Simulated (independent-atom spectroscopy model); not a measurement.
## Angle-resolved photoemission from 0.98 nm SiO₂ on Al₂O₃

Simulated: angle-resolved photoelectron peak ratio of a uniform film on a substrate, with effective attenuation lengths from TPP-2M inelastic mean free paths (nominal band gaps) corrected for elastic scattering by the single-scattering albedo, Dirac-Hartree-Slater cross sections, magic-angle geometry in the dipole approximation. Angles are from the surface normal. Film SiO₂ (2.06 g/cm³) on Al₂O₃ (3.95 g/cm³), photon energy 5414.7 eV, peaks Si 1s (film) and Al 1s (substrate).

Attenuation lengths: 8.23 nm for the film peak in the film, 8.79 nm for the substrate peak in the film and 6.94 nm in the substrate.

The ratio is R = R∞·[1 − exp(−d/(L_f cos θ))]/exp(−d/(L_s cos θ)), with L_f and L_s the first two lengths and R∞ = 0.6911 the ratio of the bulk signals, which holds the third.

```
emission angle (°)  film/substrate ratio
                 0                0.0867
                10                0.0882
                20                0.0926
                30                 0.101
                40                 0.115
                45                 0.125
                50                 0.139
                55                 0.157
```
